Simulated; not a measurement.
A starting guess for Ir:

```
CELL_PARAMETERS angstrom
      0.00000     1.92000     1.92000
      1.92000     0.00000     1.92000
      1.92000     1.92000     0.00000
ATOMIC_POSITIONS crystal
  Ir 0.00000 0.00000 0.00000
```

### Question
What pressure does PBEsol (plane waves, PAW) find here?

### Answer
-3.0 GPa.

### Question
Cell and atoms are relaxed under the start's symmetry. What changes?

### Answer
The volume shrinks by 0.8 % and the energy changes by -1 meV/atom; space group Fm-3m. Structure at the end of this relaxation, on a 15×15×15 k-mesh:
```
CELL_PARAMETERS angstrom
      0.00000     1.91496     1.91496
      1.91496     0.00000     1.91496
      1.91496     1.91496     0.00000
ATOMIC_POSITIONS crystal
  Ir 0.00000 0.00000 0.00000
```

Symmetry was held in the PBEsol relaxation. No spin polarisation was allowed. Scalar-relativistic: spin–orbit coupling is off unless named, which matters more the heavier the elements.

Potentials: the later of the program's two PAW sets.
